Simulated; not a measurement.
Monolayer Ge (flat triangular-type, P6/mmm in the vacuum cell, 1 atoms) under equal strain ε along x and y, atoms relaxed, the unnamed program at the PBE level (PAW). Strained cells keep size and symmetry, so buckling is not allowed; words on stability below refer to the unstrained layer.

```json
[
 {"ε (%)": "-4", "tension xx (N/m)": "-3.57"},
 {"ε (%)": "-2", "tension xx (N/m)": "-1.37"},
 {"ε (%)": "0", "tension xx (N/m)": "0.00"},
 {"ε (%)": "2", "tension xx (N/m)": "?"},
 {"ε (%)": "4", "tension xx (N/m)": "2.15"}
]
```

Problem. Fit the shown tensions and predict the withheld one.

Solution. A parabola gives σ = 0.10 + 70.6ε + (-498)ε² N/m, whose slope estimates C11 + C12. At ε = 0.02 that is 1.31 N/m. The run itself gave 1.27 N/m. The layer is a metal, run on a 24×24×1 k-mesh with 0.05 eV smearing, and its tensions do not change smoothly from step to step. The fit misses the zero at ε = 0 by 0.10 N/m, so the closer agreement at 2 % is partly chance, and the curvature is only rough.

The layer was typed in or built on a layer type; whether it exists free-standing was not checked. It is flat by the symmetry kept. The PBE relaxation kept the symmetry of its start; its stability against distortions is not shown here.

Potentials: the later of the program's two PAW sets.
